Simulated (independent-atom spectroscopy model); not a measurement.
Simulated: specular X-ray reflectivity by Parratt recursion with Névot-Croce roughness and Henke factors; no beam divergence or background; θ is the grazing angle of incidence, not 2θ. Photon energy 6930.3 eV (λ = 1.7890 Å).

Question: A film of B₄C lies on Al₂O₃ (density 3.95 g/cm³, roughness 0.86 nm). What thickness, density and surface roughness give this curve?

```csv
θ (°),log₁₀ R
0.1,0.00
0.15,0.00
0.2,0.00
0.25,-0.01
0.3,-0.07
0.35,-0.58
0.4,-1.90
0.45,-2.04
0.5,-1.76
0.55,-2.09
0.6,-3.31
0.65,-3.03
0.7,-2.58
0.75,-2.75
0.8,-3.54
0.85,-4.06
0.9,-3.27
0.95,-3.26
1,-3.72
1.05,-4.99
1.1,-3.97
1.15,-3.74
1.2,-3.98
1.25,-4.78
1.3,-4.75
1.35,-4.27
1.4,-4.31
1.45,-4.77
1.5,-5.39
1.55,-4.86
1.6,-4.71
1.65,-4.94
1.7,-5.51
1.75,-5.48
1.8,-5.18
1.85,-5.24
1.9,-5.60
1.95,-5.94
2,-5.70
2.05,-5.62
```

Answer: The curve was made with thickness 22.6 nm, density 2.21 g/cm³ and roughness 0.58 nm. In a fit the fringe spacing fixes the thickness, the fringe contrast the density (the film is lighter than the substrate, whose critical angle can dominate), and the decay at high angle the roughness. Three successive clear minima on this grid, from 1.5° to 1.95°, give λ/(2Δsin θ) ≈ 23 nm without a refraction correction.
